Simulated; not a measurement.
ZrW2:
```
CELL_PARAMETERS angstrom
      0.00000     3.82708     3.82708
      3.82708     0.00000     3.82708
      3.82708     3.82708     0.00000
ATOMIC_POSITIONS crystal
  Zr 0.25000 0.25000 0.25000
  Zr 0.00000 0.00000 0.00000
  W  0.62500 0.12500 0.62500
  W  0.62500 0.62500 0.62500
  W  0.12500 0.62500 0.62500
  W  0.62500 0.62500 0.12500
```

Relaxed with PBE. Special points in fractions of this cell's reciprocal vectors: Γ (0.000, 0.000, 0.000); X (0.500, 0.000, 0.500); U (0.625, 0.250, 0.625); K (0.375, 0.375, 0.750); L (0.500, 0.500, 0.500); W (0.500, 0.250, 0.750).

Problem. List the band energies nearest the Fermi level at these points for PBE in a plane-wave PAW code.

Solution. In eV from the Fermi level; about four levels below and three above (degenerate sets whole), none deeper than 8.9 eV; points with the same levels are listed once.

| k | below | above |
|---|---|---|
| Γ | -2.33 -2.33 -0.63 -0.63 | 0.12 0.12 0.12 |
| X | -1.21 -1.21 -0.31 -0.31 | 1.64 1.64 2.27 2.27 2.28 2.28 |
| U | -1.22 -0.78 -0.63 -0.19 | 0.33 1.02 1.11 |
| L | -1.25 -1.25 -1.13 -0.85 -0.85 | 1.40 1.40 1.65 1.65 |
| W | -0.78 -0.78 -0.17 -0.17 | 1.03 1.03 2.60 2.60 |

Space group Fd-3m (cubic Laves (MgCu2 type)). The workflow started from a Materials Project entry (that database holds measured and hypothetical structures alike); the Crystallography Open Database files this formula in space group No. 227, but the cells were not matched. Its standing as an ambient phase is unchecked. The PBE relaxation kept the symmetry of its start; whether a distortion lowers the energy is not shown. The run is not spin-polarised. Spin–orbit coupling is left out wherever it is not named.

Potentials: the later of the program's two PAW sets.
